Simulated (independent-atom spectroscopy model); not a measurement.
# Angle-resolved photoemission from 11 nm La on MgO

Simulated: angle-resolved photoelectron peak ratio of a uniform film on a substrate, with effective attenuation lengths from TPP-2M inelastic mean free paths (nominal band gaps) corrected for elastic scattering by the single-scattering albedo, Dirac-Hartree-Slater cross sections, magic-angle geometry in the dipole approximation. Angles are from the surface normal. Film La (5.64 g/cm³) on MgO (3.58 g/cm³), photon energy 9251.7 eV, peaks La 2p3/2 (film) and Mg 1s (substrate).

Attenuation lengths: 5.34 nm for the film peak in the film, 10.4 nm for the substrate peak in the film and 12.8 nm in the substrate.

The ratio is R = R∞·[1 − exp(−d/(L_f cos θ))]/exp(−d/(L_s cos θ)), with L_f and L_s the first two lengths and R∞ = 4.067 the ratio of the bulk signals, which holds the third.

```
emission angle (°)  film/substrate ratio
                 0                  10.3
                10                  10.5
                20                  11.2
                30                  12.6
                40                  15.2
                45                  17.3
                50                  20.4
                55                  25.2
```
